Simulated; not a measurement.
The relaxed structure here is a generated cell of TiCo: the first start was made by placing the elements on the sites of a structure type, and the end was not matched to a known phase here, so it may be hypothetical. Known forms of TiCo include space group No. 221.

A relaxed cell of TiCo (P6₃/mmc (No. 194)), relaxed on a k-mesh at least as fine as the one used below. Computed with PBEsol (plane waves to 420 eV, PAW, scalar-relativistic). Γ-centred k-mesh 9×9×7 on the run's cell (coarser than for final values), Fermi–Dirac smearing 0.05 eV.

```
CELL_PARAMETERS angstrom
      3.98915     0.00000     0.00000
     -1.99458     3.45471     0.00000
      0.00000     0.00000     4.74525
ATOMIC_POSITIONS crystal
  Ti 0.66667 0.33333 0.25000
  Ti 0.33333 0.66667 0.75000
  Co 0.66667 0.33333 0.75000
  Co 0.33333 0.66667 0.25000
```

The atoms are displaced along an unstable phonon of this cell by (Å):

| atom | ux | uy | uz |
|---|---|---|---|
| Ti1 | 0.000 | 0.000 | -0.150 |
| Ti2 | 0.000 | 0.000 | 0.150 |
| Co3 | 0.000 | 0.000 | -0.140 |
| Co4 | 0.000 | 0.000 | 0.140 |

Question: What forces (eV/Å) and pressure result?

Answer: 
```json
[
 {"atom": "Ti1", "Fx": "0.00", "Fy": "0.00", "Fz": "-0.38"},
 {"atom": "Ti2", "Fx": "0.00", "Fy": "0.00", "Fz": "0.38"},
 {"atom": "Co3", "Fx": "0.00", "Fy": "0.00", "Fz": "-0.67"},
 {"atom": "Co4", "Fx": "0.00", "Fy": "0.00", "Fz": "0.67"}
]
```

Pressure -0.8 GPa.

Question: Estimate the energy cost of the displacement in the harmonic approximation and compare with the calculation.

Answer: For a harmonic well ΔE = −½ Σ F·u = -0.151 eV a cell, or -38 meV/atom. The calculated energy relative to the undisplaced cell is -0.05 eV/atom, so the harmonic estimate holds well.

The undisplaced cell is probably no minimum: from this displacement the run went on to P-3m1 (No. 164), 0.20 eV/atom below it.

No spin polarisation in the result: the starting moments vanished. A magnetic state may lie lower.
